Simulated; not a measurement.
PbS2 built on the CdCl2 prototype, relaxed with r2SCAN+rVV10, was run in a plane-wave code under altered settings. All numbers are computed, without spin polarisation but where a row says otherwise.

```
Pb S
1.0
     1.90988    1.10267    5.89738
    -1.90988    1.10267    5.89738
     0.00000   -2.20534    5.89738
Pb S
1 2
Direct
  0.00000 0.00000 0.00000
  0.24725 0.24725 0.24725
  0.75275 0.75275 0.75275
```

The base run's other keys:
```yaml
kpoints:
  mp_grid: { grid: [4, 4, 4] }
hamiltonian:
  xc: hse06
scf:
  occupations: { method: fermi_dirac, width: 0.02 }
  n_extra_bands: 4
```

It takes 17 iterations with 1459 plane waves at 420 eV and 13 k points, and leaves a mean stress of -0.35 GPa. The gap over this mesh is 0.764 eV. It ran on 4 threads of Arm Neoverse N1 (shared host).

Outcomes, with energy and stress as changes against the base:
```csv
setting,outcome,ΔF (meV/atom),Δ mean stress (GPa),gap on the mesh (eV),iterations,wall time
"PBE hybrid, exx coeff 0.05, omega 0.2078 1/Å",converged,–,+2.7,0.279,13,22 s
"PBE hybrid, exx coeff 0.1, omega 0.3 1/Å",converged,–,+2.2,0.330,15,23 s
"PBE hybrid, exx coeff 0.3, omega 0.2078 1/Å",converged,–,-0.7,0.903,19,26 s
scf.exx.ecutfock_ratio: 4,converged,0.0,0.0,0.764,17,23 s
scf.n_extra_bands: 24,converged,0.0,0.0,0.764,17,26 s
```
A dash marks a value that wasn't obtained or can't be compared. Stress is positive in compression. The base took 24 s.

- PBE hybrid, exx coeff 0.05, omega 0.2078 1/Å. That is 5 % exact exchange, screened with ω = 0.2078 1/Å, against HSE06's 25 % screened at 0.208 1/Å. The mean stress moves by +2.7 GPa and the gap on the mesh by -0.485 eV (to 0.279). Totals of different functionals aren't comparable.
- PBE hybrid, exx coeff 0.1, omega 0.3 1/Å. That is 10 % exact exchange, screened with ω = 0.3 1/Å, against HSE06's 25 % screened at 0.208 1/Å. The mean stress moves by +2.2 GPa and the gap on the mesh by -0.434 eV (to 0.330). Totals of different functionals aren't comparable.
- PBE hybrid, exx coeff 0.3, omega 0.2078 1/Å. That is 30 % exact exchange, screened with ω = 0.2078 1/Å, against HSE06's 25 % screened at 0.208 1/Å. The mean stress moves by -0.7 GPa and the gap on the mesh by +0.139 eV (to 0.903). Totals of different functionals aren't comparable.

Within 1 meV an atom, 0.1 GPa and 0.005 eV of the base stay: scf.exx.ecutfock_ratio: 4; scf.n_extra_bands: 24.

Spin-orbit coupling is left out; in compounds of Pb, Bi, Tl or Hg it can lower a gap by up to about 1 eV, split its edges or invert the bands.

The stress of a hybrid is loosely converged in these runs.

The meshes of the hybrids are coarse, so their gaps aren't converged to the digits shown.
